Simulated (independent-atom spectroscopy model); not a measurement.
Simulated: specular X-ray reflectivity by Parratt recursion with Névot-Croce roughness and Henke factors; no beam divergence or background; θ is the grazing angle of incidence, not 2θ. Photon energy 17479.3 eV (λ = 0.7093 Å).

Q: A film of In lies on MgO (density 3.58 g/cm³, roughness 0.75 nm). What thickness, density and surface roughness give this curve?

```csv
θ (°),log₁₀ R
0.08,-0.01
0.11,-0.02
0.14,-0.09
0.17,-0.53
0.2,-1.70
0.23,-1.45
0.26,-1.87
0.29,-2.54
0.32,-2.31
0.35,-2.42
0.38,-2.93
0.41,-3.10
0.44,-2.94
0.47,-3.13
0.5,-3.57
0.53,-3.58
0.56,-3.49
0.59,-3.70
0.62,-4.05
0.65,-4.02
0.68,-3.99
0.71,-4.19
0.74,-4.45
0.77,-4.45
0.8,-4.45
0.83,-4.63
0.86,-4.84
0.89,-4.86
0.92,-4.89
0.95,-5.05
0.98,-5.22
1.01,-5.26
1.04,-5.32
1.07,-5.46
1.1,-5.60
1.13,-5.66
1.16,-5.74
1.19,-5.87
1.22,-5.99
1.25,-6.07
1.28,-6.16
1.31,-6.27
1.34,-6.39
1.37,-6.48
1.4,-6.58
1.43,-6.69
1.46,-6.81
1.49,-6.91
1.52,-7.01
1.55,-7.12
1.58,-7.23
1.61,-7.34
1.64,-7.45
1.67,-7.56
1.7,-7.68
1.73,-7.79
1.76,-7.90
1.79,-8.02
1.82,-8.13
1.85,-8.25
```

A: The curve was made with thickness 16.8 nm, density 6.4 g/cm³ and roughness 0.44 nm. In a fit the fringe spacing fixes the thickness, the fringe contrast, and the critical angle where the film's is the higher one, the density, and the decay at high angle the roughness. Three successive clear minima on this grid, from 0.41° to 0.62°, give λ/(2Δsin θ) ≈ 19 nm without a refraction correction.
